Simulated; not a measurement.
EuTe (rock salt, space group No. 225), plane-wave PAW PBE, all energies at zero smearing, with the estimated change up to a 700 eV cutoff added, with one set of potentials and settings (totals compare only within such a set). Cell of 2 atoms (1 Eu, 1 Te): -15749.838 eV.

```
element                            reference phase  E (eV/atom)
-------  -----------------------------------------  -----------
Eu       Cmcm, 2 atoms in the cell, spin-polarised   -8766.4964
Te                     P3_221, 3 atoms in the cell   -6979.9590
```

Formation energy per atom, worked out: (-15749.838 − 1×(-8766.4964) − 1×(-6979.9590))/2 = -1.691 eV/atom (-163 kJ per mol of atoms), at 0 K, without zero-point energy or fitted corrections.

Space group Fm-3m (rock salt). The workflow started from a Materials Project entry (that database holds measured and hypothetical structures alike); the Crystallography Open Database files this formula in space group No. 225, but the cells were not matched. Its standing as an ambient phase is unchecked. Symmetry was held in the PBE relaxation; whether a distortion lowers the energy is not shown. Spin order of the final state: ferromagnetic, chosen from 3 collinear starts compared on coarse meshes (ties went to the first, and starts can fall back to one state), not a proven ground state. The 4f shell is in the valence, and the state reached may lie above the lowest one. No Hubbard U is applied. The references are the lowest solids computed at this level, not always the standard phases. Scalar-relativistic: spin–orbit coupling is off unless named, which matters more the heavier the elements.

Potentials: the later of the program's two PAW sets.
